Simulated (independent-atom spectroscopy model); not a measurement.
k-ratios are calculated against notional pure-element standards by Monte Carlo with 8000 tracks; absorption is included, secondary fluorescence is not, and H to Be give no line.

Question: At 20 keV and take-off angle 40° a compound of density 8.103 g/cm³ gives the k-ratios Mn Kα 0.181, Sn Lα 0.799. It holds only these elements. What is its simplest formula?

Answer: The composition follows by iterating the matrix correction: MnSn₂, with mass fractions Mn 18.8 %, Sn 81.2 %. The matrix corrections, mass fraction over k-ratio, are Mn 1.04, Sn 1.02; the escaping fractions of the generated X-rays are Mn 0.85, Sn 0.85.

Run: 0.83 s of CPU time on 1 thread of Intel(R) Xeon(R) Processor @ 2.60GHz (shared host), peak memory 0.87 GiB. The time includes the standards where they had not yet been cached.
